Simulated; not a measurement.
Al₂O₃ (corundum, R-3c) at seven volumes, the unnamed program at the r²SCAN level (PAW), shape and atoms relaxed at each. One row is withheld.

```json
[
 {"V (Å³/atom)": "7.725", "P (GPa)": "29.09", "gap on the k-mesh (eV)": "8.38"},
 {"V (Å³/atom)": "7.980", "P (GPa)": "17.92", "gap on the k-mesh (eV)": "7.94"},
 {"V (Å³/atom)": "8.235", "P (GPa)": "8.30", "gap on the k-mesh (eV)": "7.54"},
 {"V (Å³/atom)": "8.490", "P (GPa)": "0.01", "gap on the k-mesh (eV)": "7.15"},
 {"V (Å³/atom)": "8.744", "P (GPa)": "-7.14", "gap on the k-mesh (eV)": "6.78"},
 {"V (Å³/atom)": "8.999", "P (GPa)": "?", "gap on the k-mesh (eV)": "?"},
 {"V (Å³/atom)": "9.254", "P (GPa)": "-18.61", "gap on the k-mesh (eV)": "6.07"}
]
```

Problem. Fit the shown pressures and predict the withheld one.

Solution. P = (3/2)B₀(x^(7/2) − x^(5/2))[1 + (3/4)(B′ − 4)(x − 1)] with x = (V₀/V)^(2/3). Least squares on the six rows gives V₀ = 8.490 Å³/atom, B₀ = 256 GPa, B′ = 3.93. At V = 8.999, x = 0.9619 and P = -13.29 GPa. The run itself gave -13.30 GPa.

Problem. Do the same for the gap.

Solution. A parabola in y = ln(V/V₀) gives E_g = 7.15 + (-12.7)y + (3)y² eV; at y = 0.0582 that is 6.42 eV. The run gave 6.42 eV.

The cell was relaxed with r²SCAN under the symmetry of its start; phonons on a q-mesh show no instability.

Potentials: the earlier of the program's two PAW sets. The files were generated under PBE; for other functionals the program regenerates the frozen cores, and for LDA and PBEsol the local potential too.
